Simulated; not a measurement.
SnS in space group Cmcm (No. 63; Sn on 4c, S on 4c), PBE in a plane-wave PAW code. The conduction-band minimum lies on the Σ0–Γ line, 33 % of the way from Σ0, with 2 equivalent valleys. Second derivatives d²E/dk² of the lowest band at one valley (eV·Å²), along Cartesian directions:

```json
[
 {"direction": "[100]", "d²E/dk²": "20.84"},
 {"direction": "[010]", "d²E/dk²": "17.15"},
 {"direction": "[001]", "d²E/dk²": "7.839"},
 {"direction": "[110]", "d²E/dk²": "19.01"},
 {"direction": "[101]", "d²E/dk²": "14.34"},
 {"direction": "[011]", "d²E/dk²": "12.49"}
]
```

Question: Find the principal effective masses, the density-of-states mass and the conductivity mass.

Answer: Off-diagonal terms follow from H_xy = H[110] − (H_xx + H_yy)/2, and m*/mₑ = 7.620 eV·Å² over each eigenvalue: 0.37, 0.44, 0.97. One valley's DOS mass (m₁m₂m₃)^(1/3) = 0.54, conductivity mass 3/(Σ 1/mᵢ) = 0.50 mₑ.

Question: What effective density of states Nc follows at 300 K for parabolic valleys?

Answer: Nc = 2.509e19 × 2 × (0.54)^(3/2) ≈ 2.0e19 cm⁻³.

The first step of the workflow began from a Materials Project structure, measured or hypothetical; the Crystallography Open Database files this formula in space group No. 63, but the cells were not matched. It is not the phase usual at ambient conditions (space group No. 62). Symmetry was held in the PBE relaxation; its stability against distortions is not shown here. A crystal of weakly bound layers computed without a dispersion correction: the cell and the soft elastic constants depend strongly on that. Scalar-relativistic: spin–orbit coupling is off unless named, which matters more the heavier the elements.

Potentials: the later of the program's two PAW sets.

Edges and masses are those of Kohn–Sham bands, whose gap is no quasiparticle gap.
